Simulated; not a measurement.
A starting guess for C:

```
CELL_PARAMETERS angstrom
      4.46000     0.00000     0.00000
     -2.23000     3.86247     0.00000
      0.00000     0.00000     2.53000
ATOMIC_POSITIONS crystal
  C  0.44760 0.89520 0.25000
  C  0.10480 0.55240 0.25000
  C  0.44760 0.55240 0.25000
  C  0.55240 0.10480 0.75000
  C  0.89520 0.44760 0.75000
  C  0.55240 0.44760 0.75000
```

Problem. What pressure and largest force component does the unnamed program at the r²SCAN level (PAW) find here?

Solution. -4.3 GPa and 0.13 eV/Å.

Problem. Cell and atoms are relaxed under the start's symmetry. What changes?

Solution. The volume shrinks by 1.4 % and the energy changes by -2 meV/atom; space group P6_3/mmc. Structure at the end of this first relaxation, on a coarse k-mesh:
```
CELL_PARAMETERS angstrom
      4.43589     0.00000     0.00000
     -2.21794     3.84159     0.00000
      0.00000     0.00000     2.52206
ATOMIC_POSITIONS crystal
  C  0.44790 0.89579 0.25000
  C  0.10421 0.55210 0.25000
  C  0.44790 0.55210 0.25000
  C  0.55210 0.10421 0.75000
  C  0.89579 0.44790 0.75000
  C  0.55210 0.44790 0.75000
```

The start of the workflow was typed in or built on a structure type. It is a hypothetical carbon, neither graphite nor diamond: each atom has four neighbours, two of them in a three-membered ring. Symmetry was held in the r²SCAN relaxation; whether a distortion lowers the energy is not shown.

Potentials: the earlier of the program's two PAW sets. The files were generated under PBE; for other functionals the program regenerates the frozen cores, and for LDA and PBEsol the local potential too.
